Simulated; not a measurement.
(111) slab cut from the bulk of RaCl2, 15 Å of vacuum:

```
CELL_PARAMETERS angstrom
5.24088 0.00000 0.00000
-2.62044 4.53873 0.00000
0.00000 0.00000 25.69789
ATOMIC_POSITIONS crystal
Cl 0.66667 0.33333 0.29185
Cl 0.00000 0.00000 0.37511
Ra 0.66667 0.33333 0.41674
Cl 0.33333 0.66667 0.45837
Cl 0.66667 0.33333 0.54163
Ra 0.33333 0.66667 0.58326
Cl 0.00000 0.00000 0.62489
Cl 0.33333 0.66667 0.70815
```

Theory: DFT PBEsol, scalar-relativistic, plane waves, PAW. Plane waves to 600 eV, a k mesh through Γ of 6×6×1 on the computed 8-atom cell and Gaussian smearing (0.05 eV); no spin polarisation. The cell repeats along c with a dipole correction in the vacuum.

This base run converges in 15 iterations with a largest force of 0.402 eV/Å and a work function of 8.51 eV on the top face.

Settings are then changed, some of them on purpose to poor values; changes count from the base run. The slab isn't stoichiometric, so no surface energy is given.

(1) What happens with occupations fermi-dirac 0.3 eV?

(2) What happens with k mesh 1×6×1?

(3) What happens with occupations methfessel-paxton 0.2 eV?

(4) What happens with k mesh 9×9×1?

(5) What happens with cutoff 700 eV?

Spin-orbit coupling is left out, which matters for the bands of heavy elements. Spin polarisation was left out, and a magnetic state may lie lower. The fluorite structure is a prototype's; whether RaCl2 takes it wasn't checked. The bulk is an insulator but this unreconstructed slab is metallic: the cut is polar, off stoichiometry or leaves dangling bonds, and a real surface would compensate by reconstruction, vacancies or adsorbates.

Results:

(1) It converges in 9 iterations; ΔE at zero smearing (meV/atom) -76.2, Δφ top (eV) -0.50, largest force (eV/Å) 0.422.

(2) It converges in 34 iterations; ΔE at zero smearing (meV/atom) -34.8, Δφ top (eV) -0.04, largest force (eV/Å) 0.378.

(3) It converges in 14 iterations; ΔE at zero smearing (meV/atom) -5.7, Δφ top (eV) -0.03, largest force (eV/Å) 0.379.

(4) It converges in 15 iterations; ΔE at zero smearing (meV/atom) +0.1, Δφ top (eV) 0.00, largest force (eV/Å) 0.401.

(5) It converges in 15 iterations; ΔE at zero smearing (meV/atom) 0.0, Δφ top (eV) 0.00, largest force (eV/Å) 0.402.

Run times: 11 timed runs behind this (inputs of 3 to 8 atoms; 1 unconverged or failed) lasted 1.5 to 48 s of wall time each (median 29 s), on 2 threads of Arm Neoverse V1. Launch command: `dft run input.yaml --threads 2 --pin off --max-ram 5632MiB --backend cpu --events-out ev --progress --plain --runs-dir out`. The hosts were shared, so the times are rough. The program was a development build.
